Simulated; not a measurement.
Monolayer Sc₂CTe₂ (M2XT2 MXene (fcc sites)-type, P-3m1 in the vacuum cell, 5 atoms) under equal strain ε along x and y, atoms relaxed, PBE (plane waves, PAW). Strained cells keep size and symmetry, so buckling is not allowed; words on stability below refer to the unstrained layer.

| ε (%) | tension xx (N/m) |
|---|---|
| -4 | ? |
| -2 | -4.28 |
| 0 | 0.00 |
| 2 | 3.67 |
| 4 | 6.75 |

Question: Fit the shown tensions and predict the withheld one.

Answer: A parabola gives σ = 0.00 + 198.8ε + (-750)ε² N/m, whose slope estimates C11 + C12. At ε = -0.04 that is -9.15 N/m. The run itself gave -9.62 N/m.

The layer was typed in or built on a layer type; whether it exists free-standing was not checked. Symmetry was held in the PBE relaxation; whether a distortion lowers the energy is not shown. The run is not spin-polarised. Scalar-relativistic: spin–orbit coupling is off unless named, which matters more the heavier the elements.

Potentials: the later of the program's two PAW sets.
